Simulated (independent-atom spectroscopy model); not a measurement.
Angle-resolved photoemission from 1.4 nm B₄C on SiC

Simulated: angle-resolved photoelectron peak ratio of a uniform film on a substrate, with effective attenuation lengths from TPP-2M inelastic mean free paths (nominal band gaps) corrected for elastic scattering by the single-scattering albedo, Dirac-Hartree-Slater cross sections, magic-angle geometry in the dipole approximation. Angles are from the surface normal. Film B₄C (2.46 g/cm³) on SiC (3.21 g/cm³), photon energy 1486.7 eV, peaks B 1s (film) and Si 2s (substrate).

Attenuation lengths: 2.93 nm for the film peak in the film, 3.00 nm for the substrate peak in the film and 2.54 nm in the substrate.

The ratio is R = R∞·[1 − exp(−d/(L_f cos θ))]/exp(−d/(L_s cos θ)), with L_f and L_s the first two lengths and R∞ = 1.294 the ratio of the bulk signals, which holds the third.

```tsv
emission angle (°)	film/substrate ratio
0	0.783
10	0.798
20	0.846
30	0.939
40	1.10
45	1.23
50	1.40
55	1.65
```
